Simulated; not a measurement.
MgNb₄VO₁₂: do the settings matter for the field gradients?

This input was run with an electronic-structure code:

```yaml
crystal:
  lattice:
    - [5.3155792421, 0.0, 0.0]
    - [0.0183317854, 5.6622084083, 0.0]
    - [0.0069880158, 0.6631231599, 7.7425547443]
  atoms:
    - { symbol: Mg, position: [0.499287, 0.925174, 0.211492] }
    - { symbol: Nb, position: [0.998269, 0.005526, 0.001068] }
    - { symbol: Nb, position: [0.498854, 0.507222, 0.503583] }
    - { symbol: Nb, position: [0.000123, 0.996968, 0.495292] }
    - { symbol: Nb, position: [0.495965, 0.497253, 0.001584] }
    - { symbol: V, position: [0.999638, 0.413913, 0.707988], spin: 3.0 }
    - { symbol: O, position: [0.714936, 0.246435, 0.568581] }
    - { symbol: O, position: [0.859072, 0.032224, 0.268761] }
    - { symbol: O, position: [0.698572, 0.833227, 0.98539] }
    - { symbol: O, position: [0.821364, 0.718732, 0.581573] }
    - { symbol: O, position: [0.220708, 0.752718, 0.068946] }
    - { symbol: O, position: [0.582863, 0.553577, 0.267137] }
    - { symbol: O, position: [0.366107, 0.535048, 0.770362] }
    - { symbol: O, position: [0.812264, 0.352425, 0.95124] }
    - { symbol: O, position: [0.195926, 0.33434, 0.480242] }
    - { symbol: O, position: [0.319661, 0.217675, 0.087658] }
    - { symbol: O, position: [0.087959, 0.048245, 0.763761] }
    - { symbol: O, position: [0.316528, 0.856233, 0.445387] }
magnetization:
  spin_polarized: true
kpoints:
  mp_grid: { grid: [5, 4, 3] }
scf:
  occupations: { method: fermi_dirac, width: 0.02 }
hamiltonian:
  xc: pbe
  pseudopotentials: { kind: paw }
  hubbard: { sites: [{ species: Nb, l: d, u_eff: 5.0 }], double_counting: fll }
output:
  forces: true
  stress: true
  populations: true
  efg:
    quadrupole_moments_barn: { Mg: 0.1994, Nb: -0.32, V: -0.052, O: -0.02558 }
    contact_densities: true
total_charge: 1
```

```sh
dft run input.yaml --threads 2 --pin off --max-ram 5120MiB --backend cpu --events-out ev --progress --plain --runs-dir out
```

It converged. Of its output the block on the nuclei alone is shown, without the SCF iterations, energies, forces and stress (one atom of each set, the first 14 sets):

```
--- PAW observables at the nuclei: V_zz in 10²¹ V/m², potentials from the cell's mean, atoms counted from 1 ---
  atom   1  Mg V_zz =    +0.561036   η = 0.2892   by run symmetry: allowed   C_q = +2.7050 MHz
            electrostatic potential = -1104.629602 V   contact ρ = 7795.858850 e/Å³   contact ρ_s (e/Å³): all electrons +0.001813, valence +0.001897
  atom   2  Nb V_zz =    +5.503927   η = 0.3982   by run symmetry: allowed   C_q = -42.5870 MHz
            electrostatic potential = -6131.335167 V   contact ρ = 540938.569368 e/Å³   contact ρ_s (e/Å³): all electrons +0.081719, valence +0.087390
  atom   3  Nb V_zz =    +4.701223   η = 0.6147   by run symmetry: allowed   C_q = -36.3760 MHz
            electrostatic potential = -6131.035253 V   contact ρ = 540938.281077 e/Å³   contact ρ_s (e/Å³): all electrons +0.062252, valence +0.082676
  atom   4  Nb V_zz =    -1.297707   η = 0.6313   by run symmetry: allowed   C_q = +10.0411 MHz
            electrostatic potential = -6130.973098 V   contact ρ = 540938.428074 e/Å³   contact ρ_s (e/Å³): all electrons +0.104092, valence +0.121871
  atom   5  Nb V_zz =    +1.365268   η = 0.8276   by run symmetry: allowed   C_q = -10.5638 MHz
            electrostatic potential = -6130.960889 V   contact ρ = 540938.277435 e/Å³   contact ρ_s (e/Å³): all electrons -0.066487, valence -0.039605
  atom   6  V  V_zz =    +7.427853   η = 0.3128   by run symmetry: allowed   C_q = -9.3394 MHz
            electrostatic potential = -2688.847245 V   contact ρ = 65997.333437 e/Å³   contact ρ_s (e/Å³): all electrons -1.543658, valence +1.483412
  atom   7  O  V_zz =    -3.805894   η = 0.2777   by run symmetry: allowed   C_q = +2.3540 MHz
            electrostatic potential = -623.402278 V   contact ρ = 2157.839834 e/Å³   contact ρ_s (e/Å³): all electrons +0.025439, valence +0.011881
  atom   8  O  V_zz =    +3.122310   η = 0.7958   by run symmetry: allowed   C_q = -1.9312 MHz
            electrostatic potential = -623.940265 V   contact ρ = 2157.160567 e/Å³   contact ρ_s (e/Å³): all electrons +0.001233, valence -0.001815
  atom   9  O  V_zz =    +3.316925   η = 0.4420   by run symmetry: allowed   C_q = -2.0516 MHz
            electrostatic potential = -624.175748 V   contact ρ = 2157.607473 e/Å³   contact ρ_s (e/Å³): all electrons -0.000395, valence -0.001548
  atom  10  O  V_zz =    -3.774551   η = 0.4972   by run symmetry: allowed   C_q = +2.3346 MHz
            electrostatic potential = -623.319209 V   contact ρ = 2157.292170 e/Å³   contact ρ_s (e/Å³): all electrons +0.052720, valence +0.042768
  atom  11  O  V_zz =    +3.734368   η = 0.4240   by run symmetry: allowed   C_q = -2.3098 MHz
            electrostatic potential = -624.169034 V   contact ρ = 2157.461164 e/Å³   contact ρ_s (e/Å³): all electrons +0.003006, valence -0.000110
  atom  12  O  V_zz =    +3.435781   η = 0.3166   by run symmetry: allowed   C_q = -2.1251 MHz
            electrostatic potential = -624.032108 V   contact ρ = 2157.665659 e/Å³   contact ρ_s (e/Å³): all electrons -0.005214, valence -0.011273
  atom  13  O  V_zz =    -4.400448   η = 0.4030   by run symmetry: allowed   C_q = +2.7218 MHz
            electrostatic potential = -623.341678 V   contact ρ = 2157.281311 e/Å³   contact ρ_s (e/Å³): all electrons -0.001167, valence -0.007569
  atom  14  O  V_zz =    -4.196510   η = 0.4919   by run symmetry: allowed   C_q = +2.5956 MHz
            electrostatic potential = -623.405598 V   contact ρ = 2157.314119 e/Å³   contact ρ_s (e/Å³): all electrons +0.003869, valence -0.010267
```

(1) Can these gradients be trusted, and how do they compare with a run on standard settings?

Results:

(1) Only as results of these settings. Against the standard input the change is `hamiltonian.hubbard`: not typed → {sites: [{species: Nb, l: d, u_eff: 5.0}], double_counting: fll}; `total_charge`: not typed → 1. A site carries the number of its first atom; V_zz in 10²¹ V/m².

```
site  atom  V_zz standard  η standard  V_zz here  η here
  Mg     1           0.56        0.23       0.56    0.29
 Nb2     2           4.38        0.25       5.50    0.40
 Nb3     3           3.51        0.45       4.70    0.61
 Nb4     4           0.41        0.98      -1.30    0.63
 Nb5     5           1.06        0.96       1.37    0.83
   V     6           0.79        0.42       7.43    0.31
 O10    10          -2.95        0.16      -3.77    0.50
 O13    13          -3.00        0.19      -4.40    0.40
 O14    14          -3.03        0.26      -4.20    0.49
 O15    15          -3.18        0.15      -4.09    0.24
 O16    16           2.47        0.77       2.98    0.93
 O17    17          -3.15        0.18      -4.65    0.23
```

The largest change of V_zz along a kept axis is on O17, from -3.15 to -4.65. The whole tensor moves most on V, by 7.76 along its most changed direction. Small gradients that grow severalfold: Nb4 (0.41 to -1.30). In per cent, |V_zz| changes by +1 on Mg, +26 to +34 on Nb, +21 to +48 on O (all sites that start above 0.5, bar those whose gradient vanishes or changes sign or whose main axis turns by over 40°). Where |V_zz| stays above 0.1 and the axes keep their order, η moves most on O10, from 0.16 to 0.50. On Nb5, V, Nb4 the largest principal value lies along another axis in the second run, so the two V_zz can't be compared directly. The table leaves out 6 of the 18 sites, with |V_zz| up to 3.81; their tensors move by 1.28 at most along any direction. The statements above cover all sites. The changed cell holds a charge of +1 on a uniform background, so it isn't the neutral crystal. At these positions the changed run has forces up to 1.6 eV/Å, so its atoms aren't at their own equilibrium. The absolute magnetisation of the cell goes from 3.2 to 2.2 μB. SCF iterations: 16 and 51.

On the reference run: At this cell the PBE pressure is -5 GPa, so with PBE the cell would shrink if it were relaxed. The entry's cell may itself be off. The largest force is 0.6 eV/Å, so the atoms aren't at the calculated equilibrium and relaxing them would move these values. Without spin–orbit coupling (the program notes it for Nb) the gradients can shift by some per cent, and by up to a factor of two, as the program warns. With a gap of 0.5 eV on this mesh, small gradients can still move by 0.1 × 10²¹ V/m² or more as the k-mesh gets denser. All moments are parallel here, as the start or the cell imposes; many such compounds order antiparallel, where fields and spin densities carried over to other atoms largely cancel. The magnetic order is the one that the run reached from its start moments, not necessarily the measured one.

Time and hardware: of two timed runs behind this (inputs of 18 atoms), the shorter needed 3.2 min of wall time and the longer 7.6 min, on 2 threads of Arm Neoverse V2. The hosts were shared, so the times are rough. The program was a development build.
